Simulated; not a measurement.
Input:

Input:
```yaml
crystal:
  lattice:
    - [-2.1016133002, 2.2014723929, 6.8924518917]
    - [2.1016133002, -2.2014723929, 6.8924518917]
    - [2.1016133002, 2.2014723929, -6.8924518917]
  atoms:
    - { symbol: Y, position: [0.0, 0.0, 0.0] }
    - { symbol: O, position: [0.5, 0.0, 0.5] }
    - { symbol: H, position: [0.0, 0.5, 0.5] }
    - { symbol: O, position: [0.1641140072, 0.1641140072, 0.0] }
    - { symbol: O, position: [0.8358859928, 0.8358859928, 0.0] }
    - { symbol: Ba, position: [0.3476983001, 0.3476983001, 0.0] }
    - { symbol: Ba, position: [0.6523016999, 0.6523016999, 0.0] }
kpoints:
  mp_grid: { grid: [9, 9, 9] }
basis: { xc_grid: 2 }
hamiltonian:
  xc: pbe
  pseudopotentials: { paw: { folder: ./paw }, kind: paw }
scf:
  occupations: { method: gaussian, width: 0.01 }
relax:
  f_tol: 0.01
  max_steps: 60
  cell: { stress_tol: 0.015 }
output: { eigenvalues: true }
```

Output (shortened):

```
basis.fft_grid_basis auto: the FFT boxes are laid along the combinations [[1, 0, 1], [0, 1, 1], [0, 0, 1]] of the cell's own vectors, 4.403, 4.203 and 7.535 Å …
Pseudopotential: Y, paw, valence charge 11
Pseudopotential: O, paw, valence charge 6
Pseudopotential: H, paw, valence charge 1
Pseudopotential: Ba, paw, valence charge 10
Functional definition: PBE
Crystal: 7 atoms, lattice volume = 127.556 Å³
Basis set: ecut = 420 eV, 2483 PW (Γ), FFT grids on a1+a3, a2+a3, a3, exchange–correlation on 60×60×108 points (8 copies of the dense FFT grid, shifted against one another)
Bands: 32, of which v1, the nominal top of the filled ones, is band 25 counted from 1 (24 counted from 0)
Symmetry: 8 space group operations
Space group: Immm (ITA 71), of the structure as read, at distance tolerance 5.0e-5 Å
k-points: 125 of 729
SCF iter   1: F=—  HF=-17477.483261 eV  |F-HF|=—  |Δ(HF+E_count)|=         —  Δρ=9.18e-2  dr2=9.73e0  ethr=3.10e-3  ⟨swp⟩=8.6  Hψ=20661  notcnv=0
preconditioner: auto → Resta (q_TF=auto, 2.334 Å⁻¹)
SCF iter   2: F=—  HF=-17475.807335 eV  |F-HF|=—  |Δ(HF+E_count)|=    1.68e0  Δρ=2.39e-2  dr2=8.92e-1  ethr=3.10e-3  ⟨swp⟩=2.9  Hψ=8455  notcnv=0  defer=224
SCF iter   3: F=—  HF=-17475.737332 eV  |F-HF|=—  |Δ(HF+E_count)|=   7.00e-2  Δρ=9.47e-3  dr2=1.64e-1  ethr=1.78e-3  ⟨swp⟩=2.1  Hψ=6823  notcnv=0  defer=226
SCF iter   4: F=—  HF=-17475.763301 eV  |F-HF|=—  |Δ(HF+E_count)|=   2.60e-2  Δρ=2.03e-3  dr2=6.03e-3  ethr=3.29e-4  ⟨swp⟩=2.3  Hψ=7112  notcnv=0  defer=221
SCF iter   5: F=—  HF=-17475.769646 eV  |F-HF|=—  |Δ(HF+E_count)|=   6.34e-3  Δρ=8.36e-4  dr2=8.12e-4  ethr=1.21e-5  ⟨swp⟩=3.0  Hψ=7593  notcnv=0  defer=221
SCF iter   6: F=—  HF=-17475.769858 eV  |F-HF|=—  |Δ(HF+E_count)|=   2.12e-4  Δρ=2.29e-4  dr2=6.96e-5  ethr=1.62e-6  ⟨swp⟩=2.0  Hψ=6715  notcnv=0  defer=221
SCF iter   7: F=—  HF=-17475.769832 eV  |F-HF|=—  |Δ(HF+E_count)|=   2.56e-5  Δρ=4.29e-5  dr2=3.13e-6  ethr=1.39e-7  ⟨swp⟩=2.0  Hψ=6480  notcnv=0  defer=221
SCF iter   8: F=—  HF=-17475.769838 eV  |F-HF|=—  |Δ(HF+E_count)|=   6.09e-6  Δρ=8.85e-6  dr2=1.07e-7  ethr=6.26e-9  ⟨swp⟩=2.0  Hψ=6002  notcnv=0  defer=221
SCF iter   9: F=-17475.769838 eV  HF=-17475.769838 eV  |F-HF|=8.62e-10  |Δ(HF+E_count)|=   1.01e-7  Δρ=1.25e-6  dr2=3.11e-9  ethr=2.00e-10  ⟨swp⟩=11.3  Hψ=19622  notcnv=0
SCF 1 converged in 9 iterations: F = -17475.769838 eV  dr2 = 3.11e-9
relax step   1: F+E_penalty+E_count = -17475.76983818 eV  Δ(F+E_penalty+E_count) = +0.000e0 eV  max|allowed force component| = 3.864e-4 eV/Å  Δτ_max = 0.0000 Å  P = +0.000 GPa  Ω = 127.556 Å³  (9 SCF iters, dr2 threshold 1.00e-7 eV, accepted)
Crystal: 7 atoms, lattice volume = 127.556 Å³
iter 1 solved again at ethr=5.32e-7 eV; its pass at ethr=3.10e-3 eV (dr2=2.66e-4 eV) is discarded
SCF iter   1: F=—  HF=-17475.769967 eV  |F-HF|=—  |Δ(HF+E_count)|=         —  Δρ=3.18e-6  dr2=5.22e-9  ethr=5.32e-7  ⟨swp⟩=3.3  Hψ=31107  notcnv=0
preconditioner: auto → Resta (q_TF=auto, 2.334 Å⁻¹)
SCF iter   2: F=—  HF=-17475.769838 eV  |F-HF|=—  |Δ(HF+E_count)|=   1.29e-4  Δρ=1.77e-6  dr2=3.29e-9  ethr=1.04e-11  ⟨swp⟩=3.2  Hψ=10261  notcnv=0
SCF iter   3: F=—  HF=-17475.769838 eV  |F-HF|=—  |Δ(HF+E_count)|=  5.68e-10  Δρ=1.04e-6  dr2=8.13e-10  ethr=6.58e-12  ⟨swp⟩=2.0  Hψ=4959  notcnv=0
SCF iter   4: F=—  HF=-17475.769838 eV  |F-HF|=—  |Δ(HF+E_count)|=  7.60e-10  Δρ=5.50e-7  dr2=3.43e-10  ethr=1.63e-12  ⟨swp⟩=2.2  Hψ=5364  notcnv=0
SCF iter   5: F=—  HF=-17475.769838 eV  |F-HF|=—  |Δ(HF+E_count)|=  3.20e-10  Δρ=1.70e-7  dr2=2.18e-11  ethr=1.00e-12  ⟨swp⟩=2.0  Hψ=6608  notcnv=0
SCF iter   6: F=—  HF=-17475.769838 eV  |F-HF|=—  |Δ(HF+E_count)|=  3.64e-12  Δρ=1.21e-7  dr2=9.15e-12  ethr=1.00e-12  ⟨swp⟩=5.1  Hψ=15736  notcnv=0
SCF iter   7: F=-17475.769838 eV  HF=-17475.769838 eV  |F-HF|=0.00e0  |Δ(HF+E_count)|=  3.64e-12  Δρ=4.74e-8  dr2=1.08e-12  ethr=1.00e-12  ⟨swp⟩=5.0  Hψ=14484  notcnv=0
SCF 2 converged in 7 iterations: F = -17475.769838 eV  dr2 = 1.08e-12
relax step   2: F+E_penalty+E_count = -17475.76983818 eV  Δ(F+E_penalty+E_count) = -1.241e-9 eV  max|allowed force component| = 3.756e-4 eV/Å  Δτ_max = 0.0000 Å  P = +0.000 GPa  Ω = 127.556 Å³  stress off target by 2.94e-3 GPa  SCF on the basis re-selected at …
basis re-selected at this cell: Δ(F+E_penalty+E_count) = -1.241e-9 eV, ΔP =  0.000 GPa vs the last step
the relaxation is at rest under the 8 symmetry operations that the run kept from its start: a minimum is not shown …
SCF converged after 7 iterations
Free energy (F): -17475.769838 eV
Harris-Foulkes:  -17475.769838 eV  (|F-HF|=0.00e0)
Internal energy: -17475.769838 eV  (E = F + TS)
E sigma→0 (E₀):  -17475.769838 eV
Fermi energy:    9.273202 eV
--- Per-component energies (eV) ---
  E_band       = -159.673851
  E_kinetic    = 1156.835722
  E_local      = -2321.764384  (includes V_loc(G=0)·N_el)
  E_nonlocal   = 369.083051
  E_hartree    = 820.000381
  E_xc         = -803.924950
  E_vxc        = -754.012345  (∫ρ·V_xc dr)
  E_paw        = -13692.985993  (= ΣΔE_a)
  E_vpaw       = -249.817924  (= ΣTr[D̂ρ^β])
  E_aug_tail   = 0.001285  (compensation charges beyond the density's cutoff)
  E_ewald      = -3003.014951
  E_smearing   =  0.000000  (= −TS)
  E_closure    = 0.000000  (closes the sum)
  Σ components = -17475.769838   (vs F -17475.769838, Δ=0.00e0)
  [band-id]    e_kinetic+e_local+e_nonlocal+2·e_hartree+e_vxc+e_vpaw+e_augmentation_tail = -159.673833   (vs E_band -159.673851, Δ=1.84e-5)
--- Forces (eV/Å), atoms counted from 1 ---
  atom   1  Y      0.00000000     0.00000000     0.00000000
  atom   2  O      0.00000000     0.00000000     0.00000000
  atom   3  H      0.00000000     0.00000000     0.00000000
  atom   4  O      0.00000000     0.00000000     0.00037555
  atom   5  O      0.00000000     0.00000000    -0.00037555
  atom   6  Ba     0.00000000     0.00000000     0.00001740
  atom   7  Ba     0.00000000     0.00000000    -0.00001740
  max |Σ_I F_I| component: 0.0 eV/Å
--- Stress (GPa, compression-positive) ---
        0.000077       0.000000       0.000000
        0.000000      -0.002111       0.000000
        0.000000       0.000000       0.002935
  P = ⅓ Tr σ = 0.0003 GPa (0.003 kbar)
--- Band table (eV; the first three rows and the last of 125) ---
  k-point 0: bands = ["-31.9495", "-17.9879", "-17.8623", "-12.2594", "-12.1910", "-12.1324", "-8.0803", "-7.5032", "-7.0387", "-3.2473", "-3.2008", "-3.0868", "-2.9883", "-2.8801", "-2.7021", "4.5575", "6.3850", "6.4003", "6.5248", "7.0634", "7.0846", …
  k-point 1: bands = ["-31.9484", "-17.9755", "-17.8615", "-12.2602", "-12.2097", "-12.2063", "-7.9249", "-7.5304", "-7.0625", "-3.2493", "-3.1971", "-3.0710", "-3.0011", "-2.8870", "-2.7146", "4.7147", "6.1890", "6.2300", "6.6073", "6.8325", "6.9068", …
  k-point 2: bands = ["-31.9456", "-17.9436", "-17.8602", "-12.3886", "-12.2591", "-12.2458", "-7.5796", "-7.5343", "-7.0968", "-3.3540", "-3.1896", "-3.0790", "-3.0131", "-2.9359", "-2.7437", "5.1357", "5.8896", "5.9562", "6.2999", "6.6598", "6.7517", …
  k-point 124: bands = ["-31.9489", "-17.9643", "-17.8795", "-12.2458", "-12.2075", "-12.1314", "-8.1007", "-7.4988", "-7.0940", "-3.2415", "-3.1228", "-3.0246", "-2.9743", "-2.8700", "-2.8327", "4.6317", "6.3952", "6.4952", "6.5670", "6.8578", "6.9457", …
--- Relaxed structure (1 steps of the walk, 1 accepted, 1 SCFs on fresh bases) ---
  F+E_penalty+E_count = -17475.76983818 eV   max|allowed force component| = 3.756e-4 eV/Å   (the final SCF, on the basis selected at the relaxed cell)
  cell:  # Å, volume = 127.5557 Å³
    - [-2.1016133002, 2.2014723929, 6.8924518917]
    - [2.1016133002, -2.2014723929, 6.8924518917]
    - [2.1016133002, 2.2014723929, -6.8924518917]
  atoms:
    - { symbol: Y, position: [0.0, 0.0, 0.0] }
    - { symbol: O, position: [0.5, 0.0, 0.5] }
    - { symbol: H, position: [0.0, 0.5, 0.5] }
    - { symbol: O, position: [0.1641140072, 0.1641140072, 0.0] }
    - { symbol: O, position: [0.8358859928, 0.8358859928, 0.0] }
    - { symbol: Ba, position: [0.3476983001, 0.3476983001, 0.0] }
    - { symbol: Ba, position: [0.6523016998999999, 0.6523016998999999, 0.0] }
```

Cost: around 2.1 core-minutes (rough) on shared cores.

The start of the workflow was typed in or built on a structure type; neither database checked (COD, Materials Project) lists it. Whether it is the stable phase at ambient conditions was not checked. The PBE relaxation kept the symmetry of its start; its stability against distortions is not shown here. The run is not spin-polarised. Spin–orbit coupling is left out wherever it is not named.

Potentials: the earlier of the program's two PAW sets.

The program is a plane-wave DFT code.
